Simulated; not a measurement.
Geometry optimisation: input, command and trajectory.

```yaml
crystal:
  lattice:
    - [3.3829428625, 0.0, 0.0]
    - [0.0, 3.3829428625, 0.0]
    - [0.0, 0.0, 7.2221303045]
  atoms:
    - { symbol: Zr, position: [0.0, 0.5, 0.3135417577] }
    - { symbol: Zr, position: [0.5, 0.0, 0.6864582423] }
    - { symbol: Ge, position: [0.0, 0.0, 0.0] }
    - { symbol: Ge, position: [0.5, 0.5, 0.0] }
    - { symbol: O, position: [0.0, 0.5, 0.6094670627] }
    - { symbol: O, position: [0.5, 0.0, 0.3905329373] }
basis:
  ecutwfc: 420
kpoints:
  mp_grid: { grid: [10, 10, 6] }
hamiltonian:
  xc: pbesol
scf:
  occupations: { method: gaussian, width: 0.01 }
output:
  forces: true
  stress: true
  eigenvalues: true
relax:
  adjacent_minimum: "off"
  f_tol: 0.01
  max_steps: 60
  cell: { stress_tol: 0.1 }
```

```bash
dft run input.yaml --threads 1 --pin off --max-ram 2560MiB --backend cpu --events-out ev --progress --plain --runs-dir out
```

The calculation used an electronic-structure code, DFT PBEsol, scalar-relativistic, plane waves, PAW.

Of 6 frames 5 are shown, positions in Å and forces in eV/Å; the SCF threshold varies from step to step. Steps run on the plane waves of an earlier cell, with a Pulay correction in the pressure. The basis is chosen afresh for the last frame, the zero of the energies, and at times for earlier ones too; energy and pressure can step there, also at an unchanged geometry. Where two frames share a geometry here, they differ by under 2 meV/atom and 0.3 GPa. The mark taken_back stands on steps that the optimiser undid.

```xyz
6
Lattice="3.3829 0.0000 0.0000 0.0000 3.3829 0.0000 0.0000 0.0000 7.2221" Properties=species:S:1:pos:R:3:forces:R:3 pbc="T T T" step=1 free_energy_over_end_meV_per_atom=0.19 pressure_GPa=0.02
Zr    0.0000    1.6915    2.2644    0.0000    0.0000    0.1418
Zr    1.6915    0.0000    4.9577    0.0000    0.0000   -0.1418
Ge    0.0000    0.0000    0.0000    0.0000    0.0000    0.0000
Ge    1.6915    1.6915    0.0000    0.0000    0.0000    0.0000
O     0.0000    1.6915    4.4017    0.0000    0.0000    0.0137
O     1.6915    0.0000    2.8205    0.0000    0.0000   -0.0137
6
Lattice="3.3814 0.0000 0.0000 0.0000 3.3814 0.0000 0.0000 0.0000 7.2488" Properties=species:S:1:pos:R:3:forces:R:3 pbc="T T T" step=2 free_energy_over_end_meV_per_atom=0.78 pressure_GPa=-0.60 taken_back
Zr    0.0000    1.6907    2.2901    0.0000    0.0000   -0.2442
Zr    1.6907    0.0000    4.9587    0.0000    0.0000    0.2442
Ge    0.0000    0.0000    0.0000    0.0000    0.0000    0.0000
Ge    1.6907    1.6907    0.0000    0.0000    0.0000    0.0000
O     0.0000    1.6907    4.4249    0.0000    0.0000   -0.1166
O     1.6907    0.0000    2.8240    0.0000    0.0000    0.1166
6
Lattice="3.3798 0.0000 0.0000 0.0000 3.3798 0.0000 0.0000 0.0000 7.2373" Properties=species:S:1:pos:R:3:forces:R:3 pbc="T T T" step=3 free_energy_over_end_meV_per_atom=0.01 pressure_GPa=-0.06
Zr    0.0000    1.6899    2.2752    0.0000    0.0000    0.0019
Zr    1.6899    0.0000    4.9621    0.0000    0.0000   -0.0019
Ge    0.0000    0.0000    0.0000    0.0000    0.0000    0.0000
Ge    1.6899    1.6899    0.0000    0.0000    0.0000    0.0000
O     0.0000    1.6899    4.4108    0.0000    0.0000    0.0024
O     1.6899    0.0000    2.8265    0.0000    0.0000   -0.0024
6
Lattice="3.3799 0.0000 0.0000 0.0000 3.3799 0.0000 0.0000 0.0000 7.2327" Properties=species:S:1:pos:R:3:forces:R:3 pbc="T T T" step=4 free_energy_over_end_meV_per_atom=-0.01 pressure_GPa=0.05
Zr    0.0000    1.6899    2.2744    0.0000    0.0000   -0.0153
Zr    1.6899    0.0000    4.9584    0.0000    0.0000    0.0153
Ge    0.0000    0.0000    0.0000    0.0000    0.0000    0.0000
Ge    1.6899    1.6899    0.0000    0.0000    0.0000    0.0000
O     0.0000    1.6899    4.4089    0.0000    0.0000   -0.0043
O     1.6899    0.0000    2.8238    0.0000    0.0000    0.0043
6
Lattice="3.3800 0.0000 0.0000 0.0000 3.3800 0.0000 0.0000 0.0000 7.2340" Properties=species:S:1:pos:R:3:forces:R:3 pbc="T T T" step=6 free_energy_over_end_meV_per_atom=0.00 pressure_GPa=0.00
Zr    0.0000    1.6900    2.2742    0.0000    0.0000    0.0000
Zr    1.6900    0.0000    4.9598    0.0000    0.0000    0.0000
Ge    0.0000    0.0000    0.0000    0.0000    0.0000    0.0000
Ge    1.6900    1.6900    0.0000    0.0000    0.0000    0.0000
O     0.0000    1.6900    4.4093    0.0000    0.0000   -0.0003
O     1.6900    0.0000    2.8247    0.0000    0.0000    0.0003
```

Time: 53 s on 1 thread of Intel(R) Xeon(R) 6975P-C (Granite Rapids), on a shared host, peak memory 0.57 GiB.

The smearing is narrow for a metal on this mesh.